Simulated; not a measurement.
NbP in space group I4_1md (No. 109; Nb on 4a, P on 4a) at seven volumes, DFT-PBEsol with PAW potentials, shape and atoms relaxed at each. One row is withheld.

```
V (Å³/atom)  P (GPa)
-----------  -------
14.157         22.94
14.624         14.10
15.091             ?
15.557          0.00
16.024         -5.58
16.491        -10.35
16.958        -14.43
```

Task: Fit the shown pressures and predict the withheld one.

Result: P = (3/2)B₀(x^(7/2) − x^(5/2))[1 + (3/4)(B′ − 4)(x − 1)] with x = (V₀/V)^(2/3). Least squares on the six rows gives V₀ = 15.557 Å³/atom, B₀ = 200 GPa, B′ = 4.14. At V = 15.091, x = 1.0205 and P = 6.48 GPa. The run itself gave 6.51 GPa.

Symmetry was held in the PBEsol relaxation; of distortions, only those at the zone centre were tested. The run is not spin-polarised.

Potentials: the earlier of the program's two PAW sets. The files were generated under PBE; for other functionals the program regenerates the frozen cores, and for LDA and PBEsol the local potential too.
